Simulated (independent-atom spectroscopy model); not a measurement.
Calculated by the mixture rule from the Elam, Ravel and Sieber tables (narrow beam). Densities come from database cells, mostly DFT-relaxed, and some compounds are hypothetical. Photon energy 150 keV.

**Question.** Which material comes closest to a target of 1.2 for μ/ρ (cm²/g)?
A. ThB₂Ru₂ (10.166 g/cm³)
B. Na₂ThAs₂O₈ (4.478 g/cm³)
C. Nd₂Th₃O₉ (8.362 g/cm³)
D. ThNF (9.345 g/cm³)

**Answer.** B. The values are Na₂ThAs₂O₈ 1.145; ThB₂Ru₂ 1.470; Nd₂Th₃O₉ 1.785; ThNF 2.181.
